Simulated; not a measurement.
Relaxed bulk AcC, space group F-43m (No. 216):

```yaml
crystal:
  lattice:
    - [0.00000, 3.00893, 3.00893]
    - [3.00893, 0.00000, 3.00893]
    - [3.00893, 3.00893, 0.00000]
  atoms:
    - { symbol: Ac, position: [0.00000, 0.00000, 0.00000] }
    - { symbol: C, position: [0.25000, 0.25000, 0.25000] }
```

Miller indices refer to the conventional cell of F-43m (No. 216), a = 6.018 Å, b = 6.018 Å, c = 6.018 Å, α = 90.00°, β = 90.00°, γ = 90.00°.

The (111) slab of 6 planes, 9.6 Å thick with 15 Å of vacuum as cut; outer planes Ac (top) and C (bottom).

Computed with DFT PBE, scalar-relativistic, plane waves, PAW. Settings: cutoff 600 eV, Γ-centred mesh 9×9×1 on the computed 6-atom cell, Gaussian smearing of 0.10 eV; no spin polarisation. The cell repeats along c with a dipole correction in the vacuum.

The work function is left out: read from the slab's Fermi level and from the bulk's it differs by over 0.3 eV, so the slab is too thin for it. The slab's inner planes relax by over 3 % too, so it holds no bulk-like region.

With the atoms at the bulk's places:

```
Surface energy (mean of both faces)   : 2.92 J/m²
Dipole of the slab along +c, per cell : 0.33 e·Å
```

Problem. What changes when all atoms relax?

Solution. The energy falls by 0.227 J/m² a face, and the largest move is 0.19 Å.

| Property | Result |
| --- | --- |
| Surface energy (mean of both faces) | 2.69 J/m² |
| Dipole of the slab along +c, per cell | 0.29 e·Å |

```json
{"plane (bottom to top)": "1", "atoms": "C", "spacing to next, bulk (Å)": "2.606", "relaxed (Å)": "2.345", "change (%)": "-10.0"}
{"plane (bottom to top)": "2", "atoms": "Ac", "spacing to next, bulk (Å)": "0.869", "relaxed (Å)": "0.947", "change (%)": "+9.0"}
{"plane (bottom to top)": "3", "atoms": "C", "spacing to next, bulk (Å)": "2.606", "relaxed (Å)": "2.667", "change (%)": "+2.3"}
{"plane (bottom to top)": "4", "atoms": "Ac", "spacing to next, bulk (Å)": "0.869", "relaxed (Å)": "0.941", "change (%)": "+8.3"}
{"plane (bottom to top)": "5", "atoms": "C", "spacing to next, bulk (Å)": "2.606", "relaxed (Å)": "2.307", "change (%)": "-11.5"}
{"plane (bottom to top)": "6", "atoms": "Ac", "spacing to next, bulk (Å)": "", "relaxed (Å)": "", "change (%)": ""}
```

With no bulk-like middle, the error of these values can't be bounded. The cut goes through a narrower spacing than the widest between these planes, so another termination is probably cheaper.

Spin-orbit coupling is left out, which matters for the bands of heavy elements. The zincblende structure is a prototype's; whether AcC takes it wasn't checked.

γ = (E_slab − N·E_bulk)/2A = 5.263 eV / (2 × 15.68 Å²) = 167.8 meV/Å² = 2.69 J/m², with N = 6 atoms. The cut crosses 3 bonds a cell (neighbours within 10 % of the shortest distances), so each costs 1.75 eV on this count. The top two spacings change in opposite senses (-11.5 and +8.3 %). The faces differ by 3.38 eV because the slab carries a dipole: a dipole layer of p per area A shifts the vacuum level by e·p/(ε0·A) = 180.95 V·Å × 0.2925 e·Å / 15.68 Å² = 3.38 eV.

Wall-clock times, where recorded: PBE single point (3 runs, 2 to 6 atoms), 9.3 to 47 s each; PBE relaxation (6 atoms), 3.4 min. They ran on 2 threads of Arm Neoverse V1. Launch command: `dft run input.yaml --threads 2 --pin off --max-ram 4096MiB --backend cpu --events-out ev --progress --plain --runs-dir out`. This isn't a like-for-like benchmark. The hosts were shared, so the times are rough. The program was a development build.
